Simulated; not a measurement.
Input:

LaBi$_{2}$ClO$_{4}$:
```yaml
crystal:
  lattice:
    - [3.94291, 0.00000, 0.00000]
    - [0.00000, 3.94291, 0.00000]
    - [0.00000, 0.00000, 9.08432]
  atoms:
    - { symbol: La, position: [0.00000, 0.00000, 0.00000] }
    - { symbol: Bi, position: [0.50000, 0.50000, 0.28471] }
    - { symbol: Bi, position: [0.50000, 0.50000, 0.71529] }
    - { symbol: Cl, position: [0.00000, 0.00000, 0.50000] }
    - { symbol: O, position: [0.00000, 0.50000, 0.16714] }
    - { symbol: O, position: [0.00000, 0.50000, 0.83286] }
    - { symbol: O, position: [0.50000, 0.00000, 0.16714] }
    - { symbol: O, position: [0.50000, 0.00000, 0.83286] }
```

This is the r²SCAN+D4-relaxed structure.

All from r²SCAN+D4 (plane waves, PAW), unless another level is named. Give the Bader charges.

La +2.18, Bi +1.89, Cl -0.78, O -1.30 e.

Space group P4/mmm. The first step of the workflow began from a Materials Project structure, measured or hypothetical; the Crystallography Open Database copy checked does not list it. Whether it is the stable phase at ambient conditions was not checked. The r²SCAN+D4 relaxation kept the symmetry of its start; its stability against distortions is not shown here. Spin–orbit coupling is left out wherever it is not named.

Potentials: the later of the program's two PAW sets.
